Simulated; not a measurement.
## Structure search: one NdSbO4 candidate

All numbers below come from DFT PBE, scalar-relativistic, plane waves, PAW, and for the lanthanide a 4f-in-core norm-conserving potential. Cutoff 660 eV, Gaussian smearing, Γ-centred meshes. Cell and atoms relax first on a coarse mesh, the cell is then made exact in the group found at 0.06 to 0.08 Å, and last on a converged mesh; the steps can't lower the symmetry of their start. No spin polarisation.

A trial structure of NdSbO4 was built thus: species swapped into a database cell of VSnO4 (Cmmm, No. 65), with Nd on the V sites and Sb on the Sn sites. The dimensions are guesses.

```
CELL_PARAMETERS angstrom
3.45877 -3.48204 0.00000
3.45877 3.48204 0.00000
0.00000 0.00000 3.31683
ATOMIC_POSITIONS crystal
Nd 0.50000 0.50000 0.00000
Sb 0.00000 0.00000 0.50000
O 0.79201 0.79201 0.00000
O 0.20799 0.20799 0.00000
O 0.31388 0.68612 0.50000
O 0.68612 0.31388 0.50000
```

Formation energies are uncorrected and refer to the elements' standard structures at the same level (O₂ as a molecule).

**Question.** Where does the relaxation end?

**Answer.** The symmetry stays Cmmm (No. 65). The volume per atom grows by 11.2 %, from 13.3 to 14.8 Å³. The shortest distance goes from 2.02 Å (Nd–O) to 1.96 Å (Sb–O). The end is written in a standard setting, so origin, axes and order of atoms can differ from the start's. Conventional cell: a = 7.122 Å, b = 7.462 Å, c = 3.343 Å. Around Nd lie 6 O at 2.32–2.43 Å; Sb is surrounded by 2 O at 1.96 Å and 4 O at 2.12 Å; O on a site of symmetry m2m has 2 Sb at 2.12 Å and 1 Nd at 2.43 Å; O on a site of symmetry 2mm has 1 Sb at 1.96 Å and 2 Nd at 2.32 Å.

```
Nd Sb O
1.0
     3.56117   -3.73096    0.00000
     3.56117    3.73096    0.00000
     0.00000    0.00000    3.34337
Nd Sb O
1 1 4
Direct
  0.50000 0.50000 0.00000
  0.00000 0.00000 0.50000
  0.17474 0.82526 0.00000
  0.82526 0.17474 0.00000
  0.27461 0.27461 0.50000
  0.72539 0.72539 0.50000
```

**Question.** How does it come out in energy, and is it a metal?

**Answer.** The energy over the elements is −2.133 eV/atom and the gap on the 6×6×8 mesh of the 6-atom cell is 1.00 eV.

The last run used Gaussian smearing of 0.02 eV. Spin–orbit coupling, which can matter for Sb, is left out. Kohn–Sham gaps at this level usually fall short of measured ones. The missing spin–orbit coupling can work the other way here. Symmetry constrained the relaxation, so the result can be a saddle point. Another cell of the same search, in I-4m2, lies 35 meV/atom lower, so this cell isn't the stable form at this level.

The lanthanide is trivalent by construction, without f bands, f moments or other valences. The reference runs of the other elements, and any phases without the lanthanide, used 420 eV, which shifts energies against them by under 10 meV/atom. The lanthanide's reference is the lowest of its hcp, dhcp and fcc cells.

Cost: 3 of the runs behind this (PBE cell relaxation; inputs of 6 atoms) took 29 s to 3.3 min of wall time each, on one thread of Arm Neoverse V2. Launch command: `dft run input.yaml --threads 1 --pin off --max-ram 2816MiB --backend cpu --events-out ev --progress --plain --runs-dir out`. The hosts were shared, so the times are rough. The program was a development build.
